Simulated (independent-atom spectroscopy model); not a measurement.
Simulated characterisation of NaTaGeO₅

Density 5.764 g/cm³ (from a cell in the Crystallography Open Database); formula mass 357 g/mol; mass fractions Na 6.5 %, Ta 50.8 %, Ge 20.4 %, O 22.4 %.

**X-ray fluorescence.** Simulated primary fluorescence of a thick homogeneous sample (Sherman equation, xraylib cascade cross sections); no secondary enhancement or detector response. Only a fixed set of main lines is modelled (Kα, Kβ; from Sc Lℓ, Lη, Lα, Lβ1-4,6,15, Lγ1-3; from Gd Mα and Mβ, which are rough), and Siegbahn partners within 80 eV are merged at their weighted mean. Lines under 1 keV or 0.3 % are left out.

Conditions: 8.048 keV photons, incidence 60°, take-off 40° from the surface.

| energy (keV) | assignment | relative intensity | depth (μm) |
| --- | --- | --- | --- |
| 1.037 | Ge Lℓ | 0.40 | 0.36 |
| 1.041 | Na Kα1,2 | 3.1 | 0.37 |
| 1.188 | Ge Lα1,2 | 9.7 | 0.43 |
| 1.219 | Ge Lβ1 | 3.7 | 0.36 |
| 1.291 | Ge Lβ3,4 | 1.0 | 0.34 |
| 1.709 | Ta Mα1,2 | 100.0 | 0.59 |
| 1.766 | Ta Mβ | 27.7 | 0.49 |

The depth is the 1/e sampling depth of each line in this geometry.

**Photon attenuation.** Calculated by the mixture rule from the Elam, Ravel and Sieber tables (narrow beam).

| hν (keV) | μ/ρ (cm²/g) | half-value layer (mm) | photo (%) | coherent (%) | incoherent (%) |
| --- | --- | --- | --- | --- | --- |
| 5 | 339.3 | 0.00354 | 98.6 | 1.4 | 0.0 |
| 10 | 130.7 | 0.00920 | 97.9 | 2.0 | 0.1 |
| 14.5 | 95.23 | 0.0126 | 98.1 | 1.8 | 0.1 |
| 17.48 | 58.49 | 0.0206 | 97.4 | 2.4 | 0.2 |
| 111 | 1.805 | 0.666 | 88.8 | 4.7 | 6.5 |
| 140.5 | 1.013 | 1.19 | 83.4 | 5.5 | 11.0 |
| 200 | 0.4550 | 2.64 | 70.9 | 6.5 | 22.6 |
| 317 | 0.1958 | 6.14 | 47.9 | 6.4 | 45.6 |
| 356 | 0.1653 | 7.28 | 42.0 | 6.1 | 51.9 |
| 661.7 | 0.08549 | 14.1 | 18.0 | 3.6 | 78.4 |

**Photoelectron survey.** Simulated survey. Each area is atoms × Dirac-Hartree-Slater cross section × dipole angular factor (unpolarised light) × TPP-2M mean free path, with flat transmission and tabulated elemental binding energies, so there are no chemical shifts. The TPP-2M gap parameter is set to 0, which shortens the paths if the solid is an insulator. Listed are full shells bound by more than 14 eV, with kinetic energy above 150 eV and area above 1 % of the strongest (a doublet is listed only if both partners pass the cuts on binding and kinetic energy, and then whole if its stronger partner passes 1 %); Auger lines and the 2s levels of N, O and F are left out, and shallow levels are bands in real solids.

Conditions: photon energy 1486.7 eV, 60° between source and analyser.

```
binding energy (eV)  assignment  relative intensity
               21.6    Ta 4f7/2                42.9
               23.5    Ta 4f5/2                33.8
               29.2    Ge 3d5/2                 7.5
               29.8    Ge 3d3/2                 5.1
               30.5       Na 2p                 1.7
               32.7    Ta 5p3/2                 7.0
               42.2    Ta 5p1/2                 3.2
               63.5       Na 2s                 3.9
               69.7       Ta 5s                 3.3
              120.8    Ge 3p3/2                21.0
              124.9    Ge 3p1/2                10.9
              180.1       Ge 3s                10.7
              226.4    Ta 4d5/2                75.2
              237.9    Ta 4d3/2                51.5
              400.9    Ta 4p3/2                37.3
              463.4    Ta 4p1/2                14.7
              532.0        O 1s               100.0
              563.4       Ta 4s                12.1
             1070.8       Na 1s                33.0
             1217.0    Ge 2p3/2                66.3
             1248.1    Ge 2p1/2                31.8
```

**X-ray optical constants.** With n = 1 − δ + iβ, δ and β are computed by summing Henke factors over the formula unit; they are rough near edges. The attenuation length counts photoabsorption alone, and no critical angle is given where β exceeds 0.3 δ.

```csv
hν (eV),δ,β,attenuation length (μm),critical angle (°)
91.84,3.635e-02,3.009e-02,0.0357,–
524.9,2.121e-03,8.601e-04,0.219,–
882,1.001e-03,2.869e-04,0.390,2.56
2984.3,1.128e-04,2.374e-05,1.39,0.861
5414.7,3.497e-05,2.890e-06,6.31,0.479
7190,1.960e-05,1.041e-06,13.2,0.359
17300,3.491e-06,1.933e-07,29.5,0.151
17479.3,3.421e-06,1.862e-07,30.3,0.150
```

The total electron density is 1.52 per Å³.
